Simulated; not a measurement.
**Ag3SnSe: balancing the decomposition**

The calculation used DFT PBE, scalar-relativistic, plane waves, PAW. Settings: cutoff 420 eV, Γ-centred meshes spaced at most about 0.3 Å⁻¹, and about 0.25 Å⁻¹ or finer for metals (2π included), Gaussian smearing. No spin polarisation.

Energies over the elements count from the elements' standard structures at the same level, with no fitted energy shifts. The references include grey tin.

These are static total energies at zero pressure. No dispersion correction is applied, so the spacing and binding between layers, chains or molecules are poorly described (SnSe Pnma). A magnetic state wasn't ruled out in cells without spin, among them Ag3SnSe Pm-3m. The reference form of Se is held partly by dispersion forces, which this level lacks.

A trial structure of Ag3SnSe (reached from: random cell; relaxed: space group Pm-3m (No. 221), a = 5.077 Å) has a formation energy of 0.378 eV/atom. At its composition the lowest mixture among the elements and 11 reference phases computed alike (others may be missing) consists of these:

```
      phase   source  ΔE_f (eV/atom)
 Ag (solid)  element          -0.005
SnSe (Pnma)      COD          -0.439
```

The lowest database cell of Ag (-0.005) lies slightly below the reference, hence the non-zero entry.

Task: Write the balanced decomposition and find its energy per atom, per formula unit and per mole of formula units.

Result: Balancing Ag, Sn and Se gives Ag3SnSe → 3 Ag + SnSe. The left side holds 5 atoms, and the products take 3/5 (Ag) and 2/5 (SnSe) of them. The mixture therefore lies at 3/5 × (-0.005) + 2/5 × (-0.439) = -0.179 eV/atom. The reaction energy is -0.179 − (0.378) = -0.557 eV/atom. Times 5 atoms that is -2.785 eV per Ag3SnSe, and times 96.485 it is -269 kJ per mole of Ag3SnSe. Decomposition is downhill, so the trial structure is unstable against this mixture.
